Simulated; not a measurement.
B2Ir in space group P6/mmm (No. 191; Ir on 1a, B on 2d), PBEsol in a plane-wave PAW code, all energies at zero smearing, with the estimated change up to a 700 eV cutoff added, with one set of potentials and settings (totals compare only within such a set). Cell of 3 atoms (1 Ir, 2 B): -12104.320 eV.

```
element             reference phase  E (eV/atom)
-------  --------------------------  -----------
Ir       Fm-3m, 1 atoms in the cell  -11800.4472
B        R-3m, 12 atoms in the cell    -152.6704
```

Formation energy per atom, worked out: (-12104.320 − 1×(-11800.4472) − 2×(-152.6704))/3 = 0.489 eV/atom (47 kJ per mol of atoms), at 0 K, without zero-point energy or fitted corrections.

The cell is a constructed one: a structure type filled with these elements; neither database checked (COD, Materials Project) lists it. Its standing as an ambient phase is unchecked. The cell was relaxed with PBEsol under the symmetry of its start. At this level the phase is dynamically unstable (imaginary phonons). No spin polarisation was allowed. The references are the lowest solids computed at this level, not always the standard phases. Spin–orbit coupling is left out wherever it is not named.

Potentials: the earlier of the program's two PAW sets. The files were generated under PBE; for other functionals the program regenerates the frozen cores, and for LDA and PBEsol the local potential too.
